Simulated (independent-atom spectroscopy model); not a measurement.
## X-ray reflectivity of GaN / WO₃ / HfN / Al₂O₃

Simulated: specular X-ray reflectivity by Parratt recursion with Névot-Croce roughness and Henke factors; no beam divergence or background; θ is the grazing angle of incidence, not 2θ. Photon energy 8047.8 eV; layers from the top.

```
layer  density (g/cm³)  thickness (nm)  roughness of its top (nm)
  GaN             5.67            6.63                       0.87
  WO₃             6.92            4.94                       0.39
  HfN             12.4            2.55                       0.37
Al₂O₃             3.95       substrate                       0.48
```

(θ (°), log₁₀ R): (0.100, -0.01), (0.150, -0.01), (0.200, -0.02), (0.250, -0.03), (0.300, -0.07), (0.350, -0.24), (0.400, -0.83), (0.450, -2.09), (0.500, -1.35), (0.550, -1.28), (0.600, -1.51), (0.650, -2.03), (0.700, -2.53), (0.750, -2.21), (0.800, -2.01), (0.850, -2.04), (0.900, -2.23), (0.950, -2.55), (1.000, -2.89), (1.050, -2.94), (1.100, -2.86), (1.150, -2.89), (1.200, -3.05), (1.250, -3.35), (1.300, -3.74), (1.350, -3.92), (1.400, -3.84), (1.450, -3.81), (1.500, -3.92), (1.550, -4.17), (1.600, -4.58), (1.650, -5.14), (1.700, -5.67), (1.750, -6.01), (1.800, -6.98), (1.850, -6.25), (1.900, -5.50), (1.950, -5.18), (2.000, -5.05), (2.050, -5.04), (2.100, -5.10), (2.150, -5.16), (2.200, -5.18), (2.250, -5.17), (2.300, -5.16), (2.350, -5.16), (2.400, -5.18), (2.450, -5.20), (2.500, -5.22), (2.550, -5.25)

The reflectivity stays below one half from 0.4° on. Away from its ends the grid shows 6 minima deeper than 0.02 in log₁₀ R, and log₁₀ R is -5.2 at 2.55°.
